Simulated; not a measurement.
Here is an unrelaxed guess for ZrBr3.

```cif
data_structure
_symmetry_space_group_name_H-M 'P4/mmm'
_symmetry_Int_Tables_number 123
_cell_length_a 4.8883
_cell_length_b 4.8883
_cell_length_c 4.7449
_cell_angle_alpha 90.000
_cell_angle_beta 90.000
_cell_angle_gamma 90.000
_cell_volume 113.38
loop_
_atom_site_label
_atom_site_type_symbol
_atom_site_symmetry_multiplicity
_atom_site_Wyckoff_symbol
_atom_site_fract_x
_atom_site_fract_y
_atom_site_fract_z
_atom_site_occupancy
Zr1 Zr 1 a 0.00000 0.00000 0.00000 1
Br1 Br 1 c 0.50000 0.50000 0.00000 1
Br2 Br 2 e 0.50000 0.00000 0.50000 1
```

Theory: DFT PBE, scalar-relativistic, plane waves, PAW. Plane waves to 420 eV, a k mesh through Γ of 4×4×4 on the computed 4-atom cell and Gaussian smearing (0.10 eV); no spin polarisation.

The zero of energy is the elements' standard structures at the same level; no fitted shifts are applied. The references include crystalline Br.

**Question.** Estimate its pressure, forces and energy as it stands.

**Answer.** The pressure is -6.1 GPa (the mean over three directions, positive in compression), the largest force is 0.00 eV/Å (symmetry fixes the atoms), and the energy is −0.08 eV/atom against the elements. The shortest distance is 3.41 Å.

**Question.** How much does it gain on relaxing, and where does it end?

**Answer.** Relaxing gains about 0.11 eV/atom (the start's value is from the coarse mesh, so the gain is rough) in 9 ionic steps and ends at −0.18 eV/atom on the finer mesh. The symmetry goes from P4/mmm (No. 123) to Pm-3m (No. 221). The volume per atom shrinks by 13.8 %, from 28.3 to 24.4 Å³. The shortest distance goes from 3.41 Å (Zr–Br and Br–Br) to 3.26 Å (Zr–Br and Br–Br). Conventional cell: a = 4.605 Å. Around Zr lie 12 Br at 3.26 Å; Br is surrounded by 4 Zr at 3.26 Å and 8 Br at 3.26 Å.

The last run used collinear spin, a 10×10×10 mesh for its 4-atom cell and Gaussian smearing of 0.10 eV. The reference form of Br is held partly by dispersion forces, which this level lacks. The magnetic state reached may not be the lowest. The relaxation can't lower the symmetry of the start. Symmetry constrained the relaxation, so the result can be a saddle point. Another cell of ZrBr3 relaxed alike but without spin, in P4/mmm, lies 0.61 eV/atom lower, so this cell isn't the stable form at this level.

Wall-clock times with 4 atoms in the input, where recorded: PBE single point (2 runs), 8 to 11 s each; PBE cell relaxation (3 runs), 38 s to 4.2 min each. They ran on one thread of Intel Xeon at 2.5 GHz (Skylake/Cascade Lake). Launch command: `dft run input.yaml --threads 1 --pin off --max-ram 2560MiB --backend cpu --events-out ev --progress --plain --runs-dir out`. Each time covers all that its run computed. The hosts were shared with other jobs. The program was a development build.
